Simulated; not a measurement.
BeS:
Space group P6₃/mmc (No. 194); a = 3.464 Å, b = 3.464 Å, c = 6.074 Å, α = 90.00°, β = 90.00°, γ = 120.00°

```csv
atom,site,symmetry,x,y,z
Be,2c,-6m2,0.3333,0.6667,0.2500
S,2d,-6m2,0.6667,0.3333,0.2500
```

This is the PBE+D3(BJ)-relaxed structure.

Question: All from PBE+D3(BJ) (plane waves, PAW), unless another level is named. Predict the Bader charges.

Answer: Be +1.64, S -1.64 e.

Question: Predict the electronic dielectric constant ε∞ (DFPT).

Answer: 5.11 (xx = yy), 5.81 (zz).

Question: Next, the Born charges (a third of the trace)?

Answer: Be +1.87, S -1.87 e.

Space group P6_3/mmc. A made-up cell: these elements were put on the sites of a structure type; neither database checked (COD, Materials Project) lists it. COD files the formula under space group No. 216, so this cell is another polymorph or a model. Whether it is the stable phase at ambient conditions was not checked. Symmetry was held in the PBE+D3(BJ) relaxation. At this level the phase is dynamically unstable (imaginary phonons).

Potentials: the later of the program's two PAW sets.
